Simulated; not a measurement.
Input file for the program:

Input:
```yaml
crystal:
  lattice:
    - [-6.7380519803, 0.0, 0.0]
    - [1.8795358388, 3.7922992811, -7.5650799893]
    - [1.507137259, -7.8311448872, 0.0]
  atoms:
    - { symbol: Ta, position: [0.2494764062, 0.9991082144, 0.0011045684] }
    - { symbol: Ta, position: [0.7505235938, 0.0008917856, 0.9988954316] }
    - { symbol: Te, position: [0.8802214207, 0.828659782, 0.6730045301] }
    - { symbol: Te, position: [0.1197785793, 0.171340218, 0.3269954699] }
    - { symbol: Te, position: [0.9696077485, 0.797528513, 0.1241243313] }
    - { symbol: Te, position: [0.0303922515, 0.202471487, 0.8758756687] }
    - { symbol: Te, position: [0.6164293939, 0.3055107787, 0.1434913712] }
    - { symbol: Te, position: [0.3835706061, 0.6944892213, 0.8565086288] }
    - { symbol: Te, position: [0.4626229617, 0.0745519766, 0.750494424] }
    - { symbol: Te, position: [0.5373770383, 0.9254480234, 0.249505576] }
    - { symbol: I, position: [0.7512906723, 0.4284903418, 0.5997943341] }
    - { symbol: I, position: [0.2487093277, 0.5715096582, 0.4002056659] }
kpoints:
  mp_grid: { grid: [5, 4, 4] }
hamiltonian:
  xc: r2scan
  dispersion: d4
  pseudopotentials: { kind: paw }
scf:
  occupations: { method: gaussian, width: 0.01 }
relax:
  f_tol: 0.01
  max_steps: 60
  cell: { stress_tol: 0.008 }
output: { eigenvalues: true }
```

Output (shortened):

```
Pseudopotential: Ta, paw, valence charge 13
Pseudopotential: Te, paw, valence charge 16
Pseudopotential: I, paw, valence charge 17
Functional definition: r2SCAN
Crystal: 12 atoms, lattice volume = 399.184 Å³
Basis set: ecut = 500 eV, 10135 PW (Γ), exchange–correlation on 200×256×240 points (64 copies of the dense FFT grid, shifted against one another)
Bands: 113, of which v1, the nominal top of the filled ones, is band 94 counted from 1 (93 counted from 0)
Symmetry: 2 space group operations
Space group: P-1 (ITA 2), of the structure as read, at distance tolerance 7.4e-5 Å
k-points: 42 of 80
SCF 1 converged in 8 iterations: F = -90908.803348 eV  dr2 = 7.39e-8
relax step   1: F+E_penalty+E_count = -90908.80334827 eV  Δ(F+E_penalty+E_count) = +0.000e0 eV  max|allowed force component| = 4.767e-3 eV/Å  Δτ_max = 0.0000 Å  P = +0.012 GPa  Ω = 399.184 Å³  (8 SCF iters, dr2 threshold 1.00e-7 eV, accepted)
Crystal: 12 atoms, lattice volume = 399.869 Å³
Basis set: ecut = 500 eV, 10153 PW (Γ), exchange–correlation on 200×256×240 points (64 copies of the dense FFT grid, shifted against one another)
SCF 2 converged in 7 iterations: F = -90908.803141 eV  dr2 = 1.07e-9
relax step   2: F+E_penalty+E_count = -90908.80314130 eV  Δ(F+E_penalty+E_count) = +2.070e-4 eV  max|allowed force component| = 1.347e-2 eV/Å  Δτ_max = 0.0039 Å  P = -0.003 GPa  Ω = 399.869 Å³  energy of the carried Pulay correction = -9.742e-5 eV  (7 SCF …
Crystal: 12 atoms, lattice volume = 399.429 Å³
Basis set: ecut = 500 eV, 10139 PW (Γ), exchange–correlation on 200×256×240 points (64 copies of the dense FFT grid, shifted against one another)
SCF 3 converged in 10 iterations: F = -90908.803454 eV  dr2 = 7.64e-13
relax step   3: F+E_penalty+E_count = -90908.80345375 eV  Δ(F+E_penalty+E_count) = -1.055e-4 eV  max|allowed force component| = 2.243e-3 eV/Å  Δτ_max = 0.0012 Å  P = -0.009 GPa  Ω = 399.429 Å³  energy of the carried Pulay correction = -3.499e-5 eV  (10 SCF iters, accepted)
Crystal: 12 atoms, lattice volume = 399.365 Å³
SCF 4 converged in 6 iterations: F = -90908.803474 eV  dr2 = 3.22e-10
relax step   4: F+E_penalty+E_count = -90908.80347363 eV  Δ(F+E_penalty+E_count) = -1.988e-5 eV  max|allowed force component| = 1.679e-3 eV/Å  Δτ_max = 0.0007 Å  P = -0.001 GPa  Ω = 399.365 Å³  energy of the carried Pulay correction = -2.605e-5 eV  (6 SCF …
Crystal: 12 atoms, lattice volume = 399.241 Å³
SCF 5 converged in 9 iterations: F = -90908.803502 eV  dr2 = 1.50e-12
relax step   5: F+E_penalty+E_count = -90908.80350184 eV  Δ(F+E_penalty+E_count) = -2.821e-5 eV  max|allowed force component| = 1.711e-3 eV/Å  Δτ_max = 0.0013 Å  P = +0.003 GPa  Ω = 399.241 Å³  energy of the carried Pulay correction = -8.724e-6 eV  (9 SCF iters, accepted)
Crystal: 12 atoms, lattice volume = 399.203 Å³
Basis set: ecut = 500 eV, 10137 PW (Γ), exchange–correlation on 200×256×240 points (64 copies of the dense FFT grid, shifted against one another)
SCF 6 converged in 9 iterations: F = -90908.803511 eV  dr2 = 6.88e-13
relax step   6: F+E_penalty+E_count = -90908.80351111 eV  Δ(F+E_penalty+E_count) = -9.269e-6 eV  max|allowed force component| = 6.950e-4 eV/Å  Δτ_max = 0.0010 Å  P = +0.002 GPa  Ω = 399.203 Å³  energy of the carried Pulay correction = -3.471e-6 eV  (9 SCF iters, accepted)
Crystal: 12 atoms, lattice volume = 399.203 Å³
SCF 7 converged in 6 iterations: F = -90908.803517 eV  dr2 = 1.82e-12
relax step   7: F+E_penalty+E_count = -90908.80351691 eV  Δ(F+E_penalty+E_count) = -5.797e-6 eV  max|allowed force component| = 6.955e-4 eV/Å  Δτ_max = 0.0000 Å  P = +0.002 GPa  Ω = 399.203 Å³  stress off target by 5.74e-3 GPa  SCF on the basis re-selected at …
SCF converged after 6 iterations
Stability not checked: this state was not tested for a lower state beside it, because too few of the mixer's solves of this state at the end of the SCF gave a …
Free energy (F): -90908.803517 eV
Harris-Foulkes:  -90908.803517 eV  (|F-HF|=0.00e0)
Internal energy: -90908.803517 eV  (E = F + TS)
E sigma→0 (E₀):  -90908.803517 eV
Fermi energy:    8.338876 eV
--- Per-component energies (eV) ---
  E_band       = -3445.775458
  E_kinetic    = 2553.758685
  E_local      = -18439.116631  (includes V_loc(G=0)·N_el)
  E_nonlocal   = -2636.101042
  E_hartree    = 10411.767703
  E_xc         = -1571.387477
  E_vxc        = -1615.657505  (∫ρ·V_xc dr)
  E_paw        = -64013.736656  (= ΣΔE_a)
  E_vpaw       = -4225.418937  (= ΣTr[D̂ρ^β])
  E_aug_tail   = -0.000204  (compensation charges beyond the density's cutoff)
  E_vtau       = 93.224762  (kinetic-family band-sum trace: ∫τ·v_τ [+ j·A + Jᵃ·Aᵃ] dr)
  E_ewald      = -17213.237185
  E_disp       = -1.663098  (pairwise vdW)
  E_core_change = 0.912389  (= ΣΔE_core)
  E_smearing   =  0.000000  (= −TS)
  E_closure    = 0.000000  (closes the sum)
  Σ components = -90908.803517   (vs F -90908.803517, Δ=0.00e0)
--- Forces (eV/Å), atoms counted from 1 ---
  atom   1  Ta     0.00005279    -0.00000049    -0.00001858
  atom   2  Ta    -0.00005279     0.00000049     0.00001858
  atom   3  Te     0.00021101     0.00065907     0.00005133
  atom   4  Te    -0.00021101    -0.00065907    -0.00005133
  atom   5  Te    -0.00010238     0.00003768     0.00041214
  atom   6  Te     0.00010238    -0.00003768    -0.00041214
  atom   7  Te     0.00008211    -0.00046727    -0.00057564
  atom   8  Te    -0.00008211     0.00046727     0.00057564
  atom   9  Te     0.00013026     0.00069545    -0.00063483
  atom  10  Te    -0.00013026    -0.00069545     0.00063483
  atom  11  I     -0.00013995     0.00014247    -0.00016025
  atom  12  I      0.00013995    -0.00014247     0.00016025
  max |Σ_I F_I| component: 0.00e0 eV/Å
--- Stress (GPa, compression-positive) ---
        0.000523       0.000320       0.000082
        0.000320       0.005709       0.000186
        0.000082       0.000186       0.000787
  P = ⅓ Tr σ = 0.0023 GPa (0.023 kbar)
--- Band table (eV; the first three rows and the last of 42) ---
  k-point 0: bands = ["-61.7452", "-61.7390", "-37.0959", "-37.0958", "-37.0943", "-37.0942", "-37.0126", "-37.0123", "-36.9995", "-36.9992", "-36.9769", "-36.9768", "-29.6127", "-29.6119", "-29.6054", "-29.6051", "-29.5337", "-29.5333", "-29.5322", …
  k-point 1: bands = ["-61.7452", "-61.7390", "-37.0959", "-37.0958", "-37.0943", "-37.0942", "-37.0126", "-37.0123", "-36.9995", "-36.9992", "-36.9769", "-36.9768", "-29.6127", "-29.6120", "-29.6054", "-29.6051", "-29.5337", "-29.5332", "-29.5322", …
  k-point 2: bands = ["-61.7452", "-61.7390", "-37.0959", "-37.0958", "-37.0943", "-37.0942", "-37.0126", "-37.0123", "-36.9995", "-36.9992", "-36.9769", "-36.9768", "-29.6126", "-29.6120", "-29.6054", "-29.6051", "-29.5337", "-29.5332", "-29.5321", …
  k-point 41: bands = ["-61.7431", "-61.7411", "-37.0959", "-37.0959", "-37.0943", "-37.0943", "-37.0125", "-37.0124", "-36.9994", "-36.9993", "-36.9768", "-36.9768", "-29.6126", "-29.6119", "-29.6053", "-29.6052", "-29.5335", "-29.5330", "-29.5324", …
--- Relaxed structure (6 steps of the walk, 5 accepted, 1 SCFs on fresh bases) ---
  F+E_penalty+E_count = -90908.80351691 eV   max|allowed force component| = 6.955e-4 eV/Å   (the final SCF, on the basis selected at the relaxed cell)
  cell:  # Å, volume = 399.2032 Å³
    - [-6.745455749520031, 0.0033377932436897124, -0.0035015545257349877]
    - [1.8757911657884083, 3.786356049134326, -7.5586162150089224]
    - [1.5126725738139024, -7.827785791511937, -0.002347107458645068]
  atoms:
    - { symbol: Ta, position: [0.2494991898618571, 0.9990829308901736, 0.0011046996826674649] }
    - { symbol: Ta, position: [0.7505008101381431, 0.0009170691098263776, 0.9988953003173325] }
    - { symbol: Te, position: [0.8801990755689288, 0.8288804922150922, 0.6730690810100358] }
    - { symbol: Te, position: [0.11980092443107118, 0.17111950778490773, 0.3269309189899643] }
    - { symbol: Te, position: [0.9699893515629905, 0.7972831854730235, 0.12392153705557829] }
    - { symbol: Te, position: [0.030010648437009846, 0.20271681452697654, 0.8760784629444217] }
    - { symbol: Te, position: [0.616036189118218, 0.305573935578067, 0.14352533124009714] }
    - { symbol: Te, position: [0.38396381088178205, 0.6944260644219331, 0.8564746687599029] }
    - { symbol: Te, position: [0.46220330718782443, 0.07458067229801339, 0.7504440442285945] }
    - { symbol: Te, position: [0.5377966928121758, 0.9254193277019866, 0.24955595577140563] }
    - { symbol: I, position: [0.7514586004567075, 0.42827096559707045, 0.5995868406212566] }
    - { symbol: I, position: [0.24854139954329252, 0.5717290344029294, 0.40041315937874333] }
```

Cost: around 40 core-minutes (rough) on shared cores.

The first step of the workflow began from a Materials Project structure, measured or hypothetical; the Crystallography Open Database copy checked does not list it. Its standing as an ambient phase is unchecked. The r²SCAN+D4 relaxation kept the symmetry of its start; whether a distortion lowers the energy is not shown. The run is not spin-polarised. Spin–orbit coupling is left out wherever it is not named.

Potentials: the later of the program's two PAW sets.

The program is a plane-wave DFT code.
